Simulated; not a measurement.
FeCo (CsCl type)

```xyz
2
Lattice="2.8387 0.0000 0.0000 0.0000 2.8387 0.0000 0.0000 0.0000 2.8387" Properties=species:S:1:pos:R:3 pbc="T T T"
Fe     0.0000     0.0000     0.0000
Co     1.4193     1.4193     1.4193
```

This relaxed cell (volume V₀) is scaled evenly in all directions, its shape held. Symmetry pins the atoms to their sites.

All values below come from r2SCAN (plane waves to 500 eV, PAW, scalar-relativistic). k mesh 16×16×16 (Γ-centred), Fermi-Dirac smearing 0.05 eV. E stands for the smeared free energy. Stress and pressure are positive under compression. FeCo was relaxed with its symmetry unable to fall. Relaxed FeCo ends ferromagnetic. The magnetic order is the one the run started from; other orders were not tried. ΔE is measured from the relaxed starting cell. The last digit holds for this mesh only.

| V (Å³/atom) | ΔE (meV/atom) |
|---|---|
| 10.294 | 85.5 |
| 10.484 | 57.5 |
| 10.675 | withheld |
| 10.865 | 19.5 |
| 11.056 | 8.4 |
| 11.247 | 2.0 |
| 11.437 | 0.0 |
| 11.628 | 1.9 |
| 11.818 | 7.5 |
| 12.009 | 16.4 |
| 12.200 | 28.3 |
| 12.390 | 43.0 |
| 12.581 | 60.2 |

Problem. Fit a third-order Birch-Murnaghan form (E₀, V₀, B₀, B₀′ free) to the given rows and predict ΔE at V = 10.675.

Solution. Least squares on the 12 given rows: ΔE = E₀ + (9V₀B₀/16)·y²·[2 + (B₀′ − 4)y], y = (V₀/V)^(2/3) − 1, with V₀ = 11.436 Å³/atom, B₀ = 199.4 GPa (160.2 GPa = 1 eV/Å³; the term in eV is multiplied by 1000), B₀′ = 4.29, E₀ = 0.01 meV/atom; root-mean-square residual 0.05 meV/atom. At 10.675 the fit gives 35.6 meV/atom; the calculation gives 35.6 meV/atom, the same to the digits shown. For the pressure the fit gives 15.9 GPa against the computed 15.9 GPa.

(A scan under strain: stresses follow from slopes of the energy per volume, elastic moduli from its curvatures.)
